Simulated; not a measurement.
101Ru nuclear quadrupole resonance in Ru at a changed volume

Cell: an entry of the Crystallography Open Database (COD), relaxed with PBE at fixed cell and then changed (volume scaled by 1.04, ions relaxed).

```cif
data_structure
_symmetry_space_group_name_H-M 'P 1'
_symmetry_Int_Tables_number 1
_cell_length_a 2.7414
_cell_length_b 2.7414
_cell_length_c 4.3382
_cell_angle_alpha 90.000
_cell_angle_beta 90.000
_cell_angle_gamma 120.000
_cell_volume 28.24
loop_
_atom_site_label
_atom_site_type_symbol
_atom_site_fract_x
_atom_site_fract_y
_atom_site_fract_z
_atom_site_occupancy
Ru1 Ru 0.33333 0.66667 0.25000 1
Ru2 Ru 0.66667 0.33333 0.75000 1
```

Atoms are numbered from 1 in the order listed; like atoms form one site, named after its first atom.

Method: Kohn–Sham DFT, PBE, plane waves and PAW, scalar-relativistic, 420 eV cutoff, Γ-centred 20×20×11 k-points, Fermi–Dirac smearing 0.05 eV.

101Ru: I = 5/2, Q = 457.0 mb (year-2017 value). Static lattice, zero field.

(1) Predict the zero-field 101Ru lines of each site.

(2) And for ⁹⁹Ru (I = 5/2, Q = 79.00 mb) on Ru?

## Answers

(1) For I = 5/2 and η = 0 the lines are 3|C_Q|/20 and twice that; η pulls their ratio below 2.

```csv
site,atoms,V_zz (10²¹ V/m²),C_Q (MHz),η,line frequencies (MHz)
Ru,"1, 2",-1.10,-12.1,0.00,"1.82, 3.64"
```

(2) C_Q scales with Q to -2.10 MHz, with lines at 0.314, 0.629 MHz.

An axis of threefold or higher order runs through Ru, so V_zz lies along it and η is zero.

The run finds no gap above 0.1 eV (a metal, or nearly one), so the gradients can move by 10 % or more with the k-mesh. Without spin–orbit coupling (the program notes it for Ru) the gradients can shift by some per cent, and by up to a factor of two, as the program warns. With these PAW files V_zz is typically within 2 to 3 % of all-electron values, but misses above 10 % occur on Ru. At this changed cell the PBE pressure is -7 GPa.

Time and hardware: the run behind this (2 atoms in its input) needed 4.8 s of wall time on one thread of Intel Xeon 6975P-C (Granite Rapids), with a peak memory of 0.52 GiB. Command: `dft run input.yaml --threads 1 --pin off --max-ram 3072MiB --backend cpu --events-out ev --progress --plain --runs-dir out`. The host was shared with other jobs. The program was a development build.
